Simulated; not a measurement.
Al2ZnO4 (spinel, space group No. 227) at seven volumes, DFT-PBEsol with PAW potentials, atoms relaxed in a fixed cubic cell at each. One row is withheld.

```
V (Å³/atom)  P (GPa)  gap on the k-mesh (eV)
-----------  -------  ----------------------
8.606              ?                       ?
8.890          14.25                    4.45
9.173           6.58                    4.21
9.457           0.02                    3.98
9.741          -5.59                    3.77
10.024        -10.39                    3.56
10.308        -14.48                    3.36
```

Problem. Fit the shown pressures and predict the withheld one.

Solution. P = (3/2)B₀(x^(7/2) − x^(5/2))[1 + (3/4)(B′ − 4)(x − 1)] with x = (V₀/V)^(2/3). Least squares on the six rows gives V₀ = 9.458 Å³/atom, B₀ = 202 GPa, B′ = 4.24. At V = 8.606, x = 1.0650 and P = 23.30 GPa. The run itself gave 23.23 GPa.

Problem. Do the same for the gap.

Solution. A parabola in y = ln(V/V₀) gives E_g = 3.98 + (-7.4)y + (2)y² eV; at y = -0.0944 that is 4.70 eV. The run gave 4.70 eV.

Space group Fd-3m (spinel). Symmetry was held in the PBEsol relaxation; of distortions, only those at the zone centre were tested.

Potentials: the later of the program's two PAW sets.
